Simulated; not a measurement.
Input file for the program:

Input:
```yaml
crystal:
  lattice:
    - [1.6194051851, 0.9349640196, 5.9729883522]
    - [-1.6194051851, 0.9349640196, 5.9729883522]
    - [0.0, -1.8699280391, 5.9729883522]
  atoms:
    - { symbol: Sc, position: [0.5, 0.5, 0.5] }
    - { symbol: Pt, position: [0.0, 0.0, 0.0] }
    - { symbol: N, position: [0.8954707547, 0.8954707547, 0.8954707547] }
    - { symbol: N, position: [0.1045292453, 0.1045292453, 0.1045292453] }
kpoints:
  mp_grid: { grid: [15, 15, 15] }
hamiltonian:
  xc: r2scan
  pseudopotentials: { kind: paw }
scf:
  occupations: { method: gaussian, width: 0.05 }
relax:
  f_tol: 0.002
  max_steps: 60
  cell: { stress_tol: 0.015 }
output: { eigenvalues: true }
```

Output (shortened):

```
basis.fft_grid_basis auto: the FFT boxes are laid along the combinations [[1, 0, -1], [0, 1, -1], [0, 0, 1]] of the cell's own vectors, 3.239, 3.239 and 6.259 …
Pseudopotential: Sc, paw, valence charge 11
Pseudopotential: Pt, paw, valence charge 18
Pseudopotential: N, paw, valence charge 5
Functional definition: r2SCAN
Crystal: 4 atoms, lattice volume = 54.262 Å³
Basis set: ecut = 500 eV, 1371 PW (Γ), FFT grids on a1−a3, a2−a3, a3, exchange–correlation on 96×96×192 points (64 copies of the dense FFT grid, shifted against one another)
Bands: 24, of which v1, the nominal top of the filled ones, is band 20 counted from 1 (19 counted from 0)
Symmetry: 12 space group operations
Space group: R-3m (ITA 166), of the structure as read, at distance tolerance 3.8e-5 Å
k-points: 344 of 3375
SCF iter   1: F=—  HF=-15448.279168 eV  |F-HF|=—  |Δ(HF+E_count)|=         —  Δρ=1.68e-2  dr2=1.41e-1  dr2_τ=2.11e-1  ethr=1.77e-3  ⟨swp⟩=5.7  Hψ=33004  notcnv=0
preconditioner: auto → Kerker (q_TF=auto, 2.582 Å⁻¹)
SCF iter   2: F=—  HF=-15448.327234 eV  |F-HF|=—  |Δ(HF+E_count)|=   4.81e-2  Δρ=8.27e-3  dr2=3.84e-2  dr2_τ=2.62e-3  ethr=3.61e-4  ⟨swp⟩=2.7  Hψ=16714  notcnv=0  defer=73
SCF iter   3: F=—  HF=-15448.323762 eV  |F-HF|=—  |Δ(HF+E_count)|=   3.47e-3  Δρ=3.60e-3  dr2=7.32e-3  dr2_τ=1.02e-3  ethr=9.86e-5  ⟨swp⟩=2.2  Hψ=12621  notcnv=0  defer=73
SCF iter   4: F=—  HF=-15448.323726 eV  |F-HF|=—  |Δ(HF+E_count)|=   3.57e-5  Δρ=1.75e-3  dr2=5.55e-3  dr2_τ=4.25e-4  ethr=1.88e-5  ⟨swp⟩=2.0  Hψ=12747  notcnv=0  defer=73
SCF iter   5: F=—  HF=-15448.323466 eV  |F-HF|=—  |Δ(HF+E_count)|=   2.60e-4  Δρ=8.00e-4  dr2=3.87e-4  dr2_τ=1.53e-5  ethr=1.42e-5  ⟨swp⟩=1.1  Hψ=8220  notcnv=0  defer=73
SCF iter   6: F=—  HF=-15448.323635 eV  |F-HF|=—  |Δ(HF+E_count)|=   1.69e-4  Δρ=2.20e-4  dr2=3.08e-5  dr2_τ=1.70e-6  ethr=9.94e-7  ⟨swp⟩=2.0  Hψ=10622  notcnv=0  defer=73
SCF iter   7: F=—  HF=-15448.323658 eV  |F-HF|=—  |Δ(HF+E_count)|=   2.31e-5  Δρ=5.34e-5  dr2=2.42e-6  dr2_τ=1.07e-7  ethr=7.91e-8  ⟨swp⟩=2.0  Hψ=13603  notcnv=0  defer=73
SCF iter   8: F=—  HF=-15448.323659 eV  |F-HF|=—  |Δ(HF+E_count)|=   6.35e-7  Δρ=2.36e-5  dr2=4.24e-7  dr2_τ=3.03e-8  ethr=6.19e-9  ⟨swp⟩=2.0  Hψ=12177  notcnv=0  defer=73
SCF iter   9: F=-15448.323659 eV  HF=-15448.323659 eV  |F-HF|=1.06e-9  |Δ(HF+E_count)|=   6.94e-9  Δρ=4.50e-6  dr2=1.46e-8  dr2_τ=8.09e-10  ethr=2.56e-10  ⟨swp⟩=5.1  Hψ=28618  notcnv=0
SCF 1 converged in 9 iterations: F = -15448.323659 eV  dr2 = 1.46e-8
relax step   1: F+E_penalty+E_count = -15448.32365876 eV  Δ(F+E_penalty+E_count) = +0.000e0 eV  max|allowed force component| = 1.982e-2 eV/Å  Δτ_max = 0.0000 Å  P = -0.008 GPa  Ω = 54.262 Å³  (9 SCF iters, dr2 threshold 1.00e-7 eV, accepted)
Crystal: 4 atoms, lattice volume = 54.268 Å³
iter 1 solved again at ethr=8.49e-9 eV; its pass at ethr=3.10e-3 eV (dr2=3.31e-6 eV) is discarded
SCF iter   1: F=—  HF=-15448.323667 eV  |F-HF|=—  |Δ(HF+E_count)|=         —  Δρ=6.85e-5  dr2=3.16e-6  dr2_τ=9.98e-6  ethr=8.49e-9  ⟨swp⟩=1.6  Hψ=40535  notcnv=0
preconditioner: auto → Kerker (q_TF=auto, 2.582 Å⁻¹)
SCF iter   2: F=—  HF=-15448.323668 eV  |F-HF|=—  |Δ(HF+E_count)|=   9.52e-7  Δρ=3.84e-5  dr2=1.43e-6  dr2_τ=3.51e-8  ethr=8.11e-9  ⟨swp⟩=2.0  Hψ=11317  notcnv=0
SCF iter   3: F=—  HF=-15448.323668 eV  |F-HF|=—  |Δ(HF+E_count)|=   1.41e-7  Δρ=2.06e-5  dr2=2.46e-7  dr2_τ=6.23e-8  ethr=3.68e-9  ⟨swp⟩=2.0  Hψ=10211  notcnv=0
SCF iter   4: F=—  HF=-15448.323668 eV  |F-HF|=—  |Δ(HF+E_count)|=   3.62e-8  Δρ=4.92e-6  dr2=4.44e-8  dr2_τ=3.47e-9  ethr=6.31e-10  ⟨swp⟩=2.0  Hψ=12194  notcnv=0
SCF iter   5: F=-15448.323668 eV  HF=-15448.323668 eV  |F-HF|=2.17e-9  |Δ(HF+E_count)|=  9.19e-10  Δρ=2.89e-6  dr2=7.00e-9  dr2_τ=2.16e-10  ethr=7.86e-11  ⟨swp⟩=4.0  Hψ=25260  notcnv=0
SCF 2 converged in 5 iterations: F = -15448.323668 eV  dr2 = 7.00e-9
relax step   2: F+E_penalty+E_count = -15448.32366763 eV  Δ(F+E_penalty+E_count) = -8.875e-6 eV  max|allowed force component| = 5.338e-3 eV/Å  Δτ_max = 0.0005 Å  P = -0.001 GPa  Ω = 54.268 Å³  energy of the carried Pulay correction = -2.893e-6 eV  (5 SCF …
Crystal: 4 atoms, lattice volume = 54.274 Å³
iter 1 solved again at ethr=6.86e-9 eV; its pass at ethr=3.10e-3 eV (dr2=2.68e-6 eV) is discarded
SCF iter   1: F=—  HF=-15448.323665 eV  |F-HF|=—  |Δ(HF+E_count)|=         —  Δρ=4.09e-5  dr2=2.57e-6  dr2_τ=1.72e-6  ethr=6.86e-9  ⟨swp⟩=2.0  Hψ=46784  notcnv=0
preconditioner: auto → Kerker (q_TF=auto, 2.582 Å⁻¹)
SCF iter   2: F=—  HF=-15448.323666 eV  |F-HF|=—  |Δ(HF+E_count)|=   1.36e-6  Δρ=2.31e-5  dr2=5.83e-7  dr2_τ=4.24e-8  ethr=6.60e-9  ⟨swp⟩=2.7  Hψ=13511  notcnv=0
SCF iter   3: F=—  HF=-15448.323666 eV  |F-HF|=—  |Δ(HF+E_count)|=   8.23e-8  Δρ=8.97e-6  dr2=2.15e-7  dr2_τ=1.03e-8  ethr=1.50e-9  ⟨swp⟩=1.8  Hψ=9619  notcnv=0
SCF iter   4: F=—  HF=-15448.323666 eV  |F-HF|=—  |Δ(HF+E_count)|=   2.79e-8  Δρ=5.56e-6  dr2=1.36e-8  dr2_τ=1.79e-9  ethr=5.52e-10  ⟨swp⟩=2.0  Hψ=10282  notcnv=0
SCF iter   5: F=—  HF=-15448.323666 eV  |F-HF|=—  |Δ(HF+E_count)|=   1.51e-9  Δρ=2.30e-6  dr2=6.60e-9  dr2_τ=4.59e-10  ethr=9.01e-12  ⟨swp⟩=4.3  Hψ=27294  notcnv=0
SCF iter   6: F=-15448.323666 eV  HF=-15448.323666 eV  |F-HF|=2.73e-11  |Δ(HF+E_count)|=  2.40e-10  Δρ=5.62e-7  dr2=2.51e-10  dr2_τ=1.60e-11  ethr=9.01e-12  ⟨swp⟩=4.0  Hψ=26162  notcnv=0
SCF 3 converged in 6 iterations: F = -15448.323666 eV  dr2 = 2.51e-10
relax step   3: F+E_penalty+E_count = -15448.32366575 eV  Δ(F+E_penalty+E_count) = +1.876e-6 eV  max|allowed force component| = 4.080e-5 eV/Å  Δτ_max = 0.0001 Å  P = -0.002 GPa  Ω = 54.274 Å³  energy of the carried Pulay correction = -6.102e-6 eV  (6 SCF …
Crystal: 4 atoms, lattice volume = 54.274 Å³
iter 1 solved again at ethr=1.47e-7 eV; its pass at ethr=3.10e-3 eV (dr2=5.74e-5 eV) is discarded
SCF iter   1: F=—  HF=-15448.323672 eV  |F-HF|=—  |Δ(HF+E_count)|=         —  Δρ=1.63e-6  dr2=1.17e-9  dr2_τ=4.66e-10  ethr=1.47e-7  ⟨swp⟩=3.0  Hψ=52356  notcnv=0
preconditioner: auto → Kerker (q_TF=auto, 2.582 Å⁻¹)
SCF iter   2: F=—  HF=-15448.323673 eV  |F-HF|=—  |Δ(HF+E_count)|=   6.23e-7  Δρ=1.12e-6  dr2=6.28e-10  dr2_τ=2.34e-10  ethr=3.00e-12  ⟨swp⟩=3.3  Hψ=20239  notcnv=0
SCF iter   3: F=—  HF=-15448.323673 eV  |F-HF|=—  |Δ(HF+E_count)|=  4.91e-11  Δρ=5.97e-7  dr2=1.87e-10  dr2_τ=2.36e-11  ethr=1.61e-12  ⟨swp⟩=2.1  Hψ=10653  notcnv=0
SCF iter   4: F=—  HF=-15448.323673 eV  |F-HF|=—  |Δ(HF+E_count)|=  2.36e-11  Δρ=2.09e-7  dr2=3.27e-11  dr2_τ=3.71e-12  ethr=1.00e-12  ⟨swp⟩=2.1  Hψ=9569  notcnv=0
SCF iter   5: F=—  HF=-15448.323673 eV  |F-HF|=—  |Δ(HF+E_count)|=  9.09e-12  Δρ=1.65e-7  dr2=2.06e-11  dr2_τ=2.53e-12  ethr=1.00e-12  ⟨swp⟩=1.0  Hψ=8256  notcnv=0
SCF iter   6: F=-15448.323673 eV  HF=-15448.323673 eV  |F-HF|=1.09e-11  |Δ(HF+E_count)|=  1.82e-12  Δρ=6.66e-8  dr2=2.47e-12  dr2_τ=3.74e-13  ethr=1.00e-12  ⟨swp⟩=4.0  Hψ=34191  notcnv=0
SCF 4 converged in 6 iterations: F = -15448.323673 eV  dr2 = 2.47e-12
relax step   4: F+E_penalty+E_count = -15448.32367307 eV  Δ(F+E_penalty+E_count) = -7.318e-6 eV  max|allowed force component| = 4.410e-5 eV/Å  Δτ_max = 0.0000 Å  P = -0.002 GPa  Ω = 54.274 Å³  stress off target by 3.75e-3 GPa  SCF on the basis re-selected at …
basis re-selected at this cell: Δ(F+E_penalty+E_count) = -7.318e-6 eV, ΔP =  0.000 GPa vs the last step
the relaxation is at rest under the 12 symmetry operations that the run kept from its start: a minimum is not shown …
SCF converged after 6 iterations
Stability not checked: this state was not tested for a lower state beside it, because too few of the mixer's solves of this state at the end of the SCF gave a …
Free energy (F): -15448.323673 eV
Harris-Foulkes:  -15448.323673 eV  (|F-HF|=1.09e-11)
Internal energy: -15448.317574 eV  (E = F + TS)
E sigma→0 (E₀):  -15448.320624 eV
Entropy (-TS):   -0.006099 eV (-1.525 meV/atom)
Fermi energy:    11.933204 eV
--- Per-component energies (eV) ---
  E_band       = -456.703170
  E_kinetic    = 1157.766236
  E_local      = -3244.960299  (includes V_loc(G=0)·N_el)
  E_nonlocal   = 371.055985
  E_hartree    = 1160.764257
  E_xc         = -468.910482
  E_vxc        = -647.592285  (∫ρ·V_xc dr)
  E_paw        = -10699.459653  (= ΣΔE_a)
  E_vpaw       = -455.395542  (= ΣTr[D̂ρ^β])
  E_aug_tail   = 0.000170  (compensation charges beyond the density's cutoff)
  E_vtau       = 40.894053  (kinetic-family band-sum trace: ∫τ·v_τ [+ j·A + Jᵃ·Aᵃ] dr)
  E_ewald      = -3724.044673
  E_core_change = -0.529116  (= ΣΔE_core)
  E_smearing   = -0.006099  (= −TS)
  E_closure    =  0.000000  (closes the sum)
  Σ components = -15448.323673   (vs F -15448.323673, Δ=0.00e0)
  [band-id]    e_kinetic+e_local+e_nonlocal+2·e_hartree+e_vxc+e_vpaw+e_augmentation_tail+e_vtau = -456.703169   (vs E_band -456.703170, Δ=1.54e-6)
--- Forces (eV/Å), atoms counted from 1 ---
  atom   1  Sc     0.00000000     0.00000000     0.00000000
  atom   2  Pt     0.00000000     0.00000000     0.00000000
  atom   3  N      0.00000000     0.00000000    -0.00004410
  atom   4  N      0.00000000     0.00000000     0.00004410
  max |Σ_I F_I| component: 0.0 eV/Å
--- Stress (GPa, compression-positive) ---
       -0.003746       0.000000       0.000000
        0.000000      -0.003746       0.000000
        0.000000       0.000000       0.001615
  P = ⅓ Tr σ = -0.0020 GPa (-0.020 kbar)
--- Band table (eV; the first three rows and the last of 344) ---
  k-point 0: bands = ["-89.1195", "-43.2892", "-42.3748", "-42.3748", "-38.3506", "-16.1715", "-15.8299", "-15.8299", "-4.2717", "-1.9677", "4.6807", "6.5016", "7.3424", "7.3424", "8.9409", "8.9409", "10.4196", "11.1334", "11.1334", "11.2112", "11.2112", …
  k-point 1: bands = ["-89.1194", "-43.2890", "-42.3773", "-42.3755", "-38.3482", "-16.1662", "-15.8528", "-15.8342", "-4.2254", "-1.9835", "4.7282", "6.5984", "7.2532", "7.3476", "8.9054", "8.9961", "10.3091", "10.9275", "11.0544", "11.2936", "11.3794", …
  k-point 2: bands = ["-89.1192", "-43.2883", "-42.3844", "-42.3773", "-38.3415", "-16.1515", "-15.9171", "-15.8464", "-4.0937", "-2.0290", "4.8638", "6.8735", "7.0312", "7.3622", "8.8123", "9.1548", "10.0659", "10.6398", "10.6901", "11.5768", "11.5990", …
  k-point 343: bands = ["-89.1194", "-43.2890", "-42.3773", "-42.3755", "-38.3481", "-16.1710", "-15.8528", "-15.8342", "-3.3533", "-3.2151", "6.3511", "7.1802", "7.6476", "7.8198", "7.8811", "8.8990", "8.9629", "9.0701", "9.1671", "13.1339", "13.2207", …
--- Relaxed structure (3 steps of the walk, 3 accepted, 1 SCFs on fresh bases) ---
  F+E_penalty+E_count = -15448.32367307 eV   max|allowed force component| = 4.410e-5 eV/Å   (the final SCF, on the basis selected at the relaxed cell)
  cell:  # Å, volume = 54.2741 Å³
    - [1.6196105059047297, 0.9350825615831082, 5.972838382264018]
    - [-1.6196105059047297, 0.9350825615831082, 5.972838382264018]
    - [0.0, -1.870165123116217, 5.972838382271846]
  atoms:
    - { symbol: Sc, position: [0.5, 0.5, 0.5000000000000001] }
    - { symbol: Pt, position: [0.0, 0.0, 0.0] }
    - { symbol: N, position: [0.8955010116161418, 0.8955010116161418, 0.8955010116161419] }
    - { symbol: N, position: [0.10449898838385842, 0.10449898838385842, 0.10449898838385843] }
```

Cost: around 2.3 core-minutes (rough) on shared cores.

The start of the workflow was typed in or built on a structure type; neither database checked (COD, Materials Project) lists it. Whether it is the stable phase at ambient conditions was not checked. The cell was relaxed with r²SCAN under the symmetry of its start; whether a distortion lowers the energy is not shown. The run is not spin-polarised. Scalar-relativistic: spin–orbit coupling is off unless named, which matters more the heavier the elements.

Potentials: the later of the program's two PAW sets.

The program is a plane-wave DFT code.
